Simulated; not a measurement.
Starting cell, CsICl$_{2}$ (space group R-3m):

```yaml
crystal:
  lattice:
    - [6.01180, 3.47092, 8.01199]
    - [0.00000, 3.47092, 8.01199]
    - [3.00590, -1.73546, 8.01199]
  atoms:
    - { symbol: Cs, position: [0.00000, 0.00000, 0.00000] }
    - { symbol: Cs, position: [0.50000, 0.00000, 0.00000] }
    - { symbol: I, position: [0.75000, 0.50000, 0.50000] }
    - { symbol: I, position: [0.25000, 0.50000, 0.50000] }
    - { symbol: Cl, position: [0.64494, 0.71013, 0.71013] }
    - { symbol: Cl, position: [0.14494, 0.71013, 0.71013] }
    - { symbol: Cl, position: [0.85506, 0.28987, 0.28987] }
    - { symbol: Cl, position: [0.35506, 0.28987, 0.28987] }
```

The atoms are displaced by Q × the pattern below (from a DFPT mode at T = (0.5, 0.5, 0.5), largest move 1; Q in Å), at fixed cell. (q is in reciprocal vectors of the primitive cell; the cell shown is doubled to hold the pattern.)

```json
[
 {"atom": "I3", "x": "0.000", "y": "0.000", "z": "1.000"},
 {"atom": "I4", "x": "0.000", "y": "0.000", "z": "-1.000"},
 {"atom": "Cl5", "x": "0.000", "y": "0.000", "z": "0.967"},
 {"atom": "Cl6", "x": "0.000", "y": "0.000", "z": "-0.967"},
 {"atom": "Cl7", "x": "0.000", "y": "0.000", "z": "0.967"},
 {"atom": "Cl8", "x": "0.000", "y": "0.000", "z": "-0.967"}
]
```

Atoms not listed stay in place.

These are LDA (plane waves to 420 eV, PAW, scalar-relativistic) values and carry that method's errors. k mesh 7×7×7 (Γ-centred), Fermi-Dirac smearing 0.05 eV. E stands for the smeared free energy. Stress and pressure are positive under compression. CsICl2 was relaxed with its symmetry unable to fall. Spin-orbit coupling is left out, though I is heavy. ΔE is measured from the undisplaced structure.

### Question
Predict the ΔE (meV/cell) and P (GPa) at Q (Å) = -0.100, -0.083, -0.067, -0.050, -0.017, 0.050, 0.067, 0.100.

### Answer
| Q (Å) | ΔE (meV/cell) | P (GPa) |
|---|---|---|
| -0.100 | 33.5 | 0.08 |
| -0.083 | 23.3 | 0.05 |
| -0.067 | 14.9 | 0.03 |
| -0.050 | 8.4 | 0.02 |
| -0.017 | 0.9 | 0.00 |
| 0.050 | 8.4 | 0.02 |
| 0.067 | 14.9 | 0.03 |
| 0.100 | 33.5 | 0.08 |

(For displaced atoms, the force is minus the slope of the energy, and its curvature is a force constant, which sets phonon frequencies.)
